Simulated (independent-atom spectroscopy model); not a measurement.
X-ray reflectivity of Pt / SiC

Model calculation of the specular X-ray reflectivity by Parratt recursion with Névot-Croce roughness and Henke factors; no beam divergence or background; θ is the grazing angle of incidence, not 2θ. Photon energy 8047.8 eV; layers from the top.

```csv
layer,density (g/cm³),thickness (nm),roughness of its top (nm)
Pt,20.3,2.05,0.68
SiC,3.21,substrate,0.11
```

| θ (°) | log₁₀ R |
| --- | --- |
| 0.1 | -0.02 |
| 0.15 | -0.03 |
| 0.2 | -0.05 |
| 0.25 | -0.08 |
| 0.3 | -0.33 |
| 0.35 | -0.47 |
| 0.4 | -0.60 |
| 0.45 | -0.71 |
| 0.5 | -0.81 |
| 0.55 | -0.91 |
| 0.6 | -1.01 |
| 0.65 | -1.11 |
| 0.7 | -1.20 |
| 0.75 | -1.30 |
| 0.8 | -1.39 |
| 0.85 | -1.48 |
| 0.9 | -1.57 |
| 0.95 | -1.67 |
| 1 | -1.76 |
| 1.05 | -1.86 |
| 1.1 | -1.96 |
| 1.15 | -2.05 |
| 1.2 | -2.15 |
| 1.25 | -2.26 |
| 1.3 | -2.36 |
| 1.35 | -2.46 |
| 1.4 | -2.57 |
| 1.45 | -2.68 |
| 1.5 | -2.79 |
| 1.55 | -2.90 |
| 1.6 | -3.01 |
| 1.65 | -3.12 |
| 1.7 | -3.23 |
| 1.75 | -3.33 |
| 1.8 | -3.43 |
| 1.85 | -3.53 |
| 1.9 | -3.61 |
| 1.95 | -3.69 |
| 2 | -3.76 |
| 2.05 | -3.81 |

The reflectivity stays below one half from 0.3° on. Away from its ends the grid shows no minima deeper than 0.02 in log₁₀ R, and log₁₀ R is -3.8 at 2.05°.
